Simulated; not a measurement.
All numbers below come from DFT PBE, scalar-relativistic, plane waves, PAW. All cells share a 420 eV cutoff and Γ-centred k meshes spaced about 0.3 Å⁻¹ or finer (0.25 for metals, 2π included). No spin polarisation in the final relaxations.

Temperature and zero-point effects are left out. All come from trial cells, and lower structures may exist.

Question: Order these relaxed structures of Ta3AsAu2O13 by energy, lowest first, with the energy over the lowest of them.
A.

```
Ta As Au O
1.0
     5.88672    0.00000    0.00000
     2.19986    5.91413    0.00000
     1.85109    1.73865    7.56124
Ta As Au O
3 1 2 13
Direct
  0.39605 0.05000 0.58683
  0.95891 0.61806 0.76348
  0.06984 0.27356 0.18903
  0.07072 0.88917 0.02743
  0.21939 0.67567 0.38144
  0.68925 0.45927 0.56874
  0.16689 0.59518 0.16534
  0.86104 0.11514 0.11677
  0.26950 0.96377 0.83676
  0.87527 0.82792 0.92000
  0.70329 0.78261 0.54686
  0.17528 0.40817 0.59350
  0.27798 0.92640 0.17203
  0.64612 0.14878 0.61595
  0.14281 0.39537 0.93941
  0.30048 0.17203 0.35732
  0.19051 0.80385 0.59347
  0.70787 0.47140 0.81379
  0.77878 0.42364 0.31185
```

B.

```
Ta As Au O
1.0
     5.40201    0.00000    0.00000
    -2.01800    5.60729    0.00000
    -0.72047   -1.86882    8.44060
Ta As Au O
3 1 2 13
Direct
  0.37386 0.58885 0.59831
  0.46236 0.26627 0.18689
  0.70830 0.86746 0.02761
  0.97877 0.98236 0.65371
  0.10388 0.53998 0.17237
  0.66302 0.32022 0.80522
  0.06196 0.03577 0.14158
  0.98182 0.01457 0.85130
  0.11152 0.27055 0.61508
  0.16027 0.81199 0.58364
  0.43055 0.53360 0.06777
  0.91171 0.61275 0.98081
  0.60406 0.15754 0.98626
  0.55565 0.98713 0.20984
  0.30756 0.45473 0.35006
  0.79668 0.50556 0.28659
  0.66380 0.88131 0.55106
  0.47145 0.71751 0.81742
  0.65279 0.45184 0.61449
```

C.

```
Ta As Au O
1.0
     5.72386    0.00000    0.00000
     1.29465    6.25668    0.00000
     0.26816    1.30982    8.36637
Ta As Au O
3 1 2 13
Direct
  0.21713 0.30521 0.58431
  0.03325 0.11123 0.99855
  0.58248 0.62145 0.50482
  0.58707 0.89691 0.83049
  0.58005 0.09228 0.18613
  0.04485 0.82077 0.44682
  0.66201 0.69726 0.71088
  0.51632 0.13418 0.69625
  0.85098 0.88773 0.91932
  0.34466 0.87003 0.94651
  0.73015 0.29240 0.03095
  0.24622 0.21809 0.11075
  0.12901 0.09398 0.49104
  0.48031 0.38887 0.43499
  0.05966 0.26685 0.78595
  0.93330 0.53240 0.45645
  0.49975 0.85161 0.34971
  0.25256 0.62988 0.62473
  0.91878 0.95175 0.22637
```

Answer: C (0 meV/atom), A (37 meV/atom), B (57 meV/atom). Forms: C P1; A P1; B P1. Counting O atoms around As, Au and Ta (those within 1.25 times the shortest such distance or 1.15 times the sum of covalent radii; a plus sign parts nearer from farther groups; a slash parts the counts of unlike sites): C has Ta 5/3+3/6, As 4, Au 4; A has Ta 5+1/6, As 5, Au 4; B has Ta 6/7, As 4, Au 3/4.

These runs have no spin–orbit coupling, which can matter for Au and Ta. Some structure types and database cells were kept out of the candidates from the start, so a known form may be missing.

Wall times with 19 atoms in the input, where recorded: PBE single point (3 runs), 7.9 to 8.3 s each; PBE cell relaxation (3 runs), 67 s to 1.9 min each. They ran on 5 threads of Intel Xeon 6975P-C (Granite Rapids). Launch command: `dft run input.yaml --threads 5 --pin off --max-ram 17920MiB --backend cpu --events-out ev --progress --plain --runs-dir out`. Each time covers all that its run computed. The hosts were shared, and the program was a development build.
